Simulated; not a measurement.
Question: Monolayer Sb (flat triangular-type, P6/mmm in the vacuum cell, 1 atoms) is relaxed with r²SCAN+D4 (plane waves, PAW). What in-plane lattice constant results?

Answer: a = 3.098 Å.

Electronic character: metallic. Work function: 4.73 eV. Gap with spin–orbit coupling: none.

The layer was typed in or built on a layer type; whether it exists free-standing was not checked. It is flat by the symmetry kept. The cell was relaxed with r²SCAN+D4 under the symmetry of its start; whether a distortion lowers the energy is not shown. Scalar-relativistic: spin–orbit coupling is off unless named, which matters more the heavier the elements.

Potentials: the later of the program's two PAW sets.
